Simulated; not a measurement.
Cu3Pt (Cu3Au type, Pm-3m) at seven volumes, DFT-PBE with PAW potentials, scaled uniformly. One row is withheld.

| V (Å³/atom) | P (GPa) |
|---|---|
| 11.789 | 20.17 |
| 12.178 | 12.18 |
| 12.566 | 5.53 |
| 12.955 | -0.01 |
| 13.344 | -4.60 |
| 13.732 | ? |
| 14.121 | -11.57 |

Problem. Fit the shown pressures and predict the withheld one.

Solution. P = (3/2)B₀(x^(7/2) − x^(5/2))[1 + (3/4)(B′ − 4)(x − 1)] with x = (V₀/V)^(2/3). Least squares on the six rows gives V₀ = 12.955 Å³/atom, B₀ = 168 GPa, B′ = 5.16. At V = 13.732, x = 0.9619 and P = -8.42 GPa. The run itself gave -8.41 GPa.

The workflow started from an entry of the Crystallography Open Database (COD). Whether it is the stable phase at ambient conditions was not checked. The cell was relaxed with PBE under the symmetry of its start; its stability against distortions is not shown here. No spin polarisation was allowed. Spin–orbit coupling is left out wherever it is not named.

Potentials: the later of the program's two PAW sets.
